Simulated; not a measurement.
CoAs in space group Pnma (No. 62; Co on 4c, As on 4c) at seven volumes, PBEsol (plane waves, PAW), shape and atoms relaxed at each. One row is withheld.

```csv
V (Å³/atom),P (GPa)
11.684,21.09
12.069,12.82
12.454,?
12.840,0.01
13.225,-4.92
13.610,-9.01
13.995,-12.43
```

Task: Fit the shown pressures and predict the withheld one.

Result: P = (3/2)B₀(x^(7/2) − x^(5/2))[1 + (3/4)(B′ − 4)(x − 1)] with x = (V₀/V)^(2/3). Least squares on the six rows gives V₀ = 12.840 Å³/atom, B₀ = 178 GPa, B′ = 4.84. At V = 12.454, x = 1.0206 and P = 5.85 GPa. The run itself gave 5.86 GPa.

The workflow started from a Materials Project entry. This is the MnP-type structure, which CoAs has at ambient conditions. The cell was relaxed with PBEsol under the symmetry of its start; of distortions, only those at the zone centre were tested. The workflow began spin-polarised and lost its moments.

Potentials: the later of the program's two PAW sets.
